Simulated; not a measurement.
NaMgF$_{3}$ (cubic perovskite), computed with several functionals (plane waves, PAW). Each functional relaxed its own cell, except HSE06, which was run on the cell relaxed with PBEsol and on scaled volumes of it.

```
functional  a (Å)  gap (eV)  B₀ by P(V) fit (GPa)
----------  -----  --------  --------------------
HSE06       3.907       ___                   ___
PBEsol      3.907      5.99                  73.9
LDA         3.831      6.06                  85.5
r²SCAN      3.887      7.07                  79.1
```

Complete the blanks.


- HSE06, gap (eV): 8.27
- HSE06, B₀ by P(V) fit (GPa): 75.6

Standing as an ambient phase not checked: NaMgF3, cubic perovskite. Unstable at this level: NaMgF3, cubic perovskite with PBEsol; NaMgF3, cubic perovskite with LDA. All cells were relaxed under the symmetry of their starts (and spin orders); stability against distortions was not tested throughout.

Potentials: the later of the program's two PAW sets.

The program is a plane-wave DFT code.
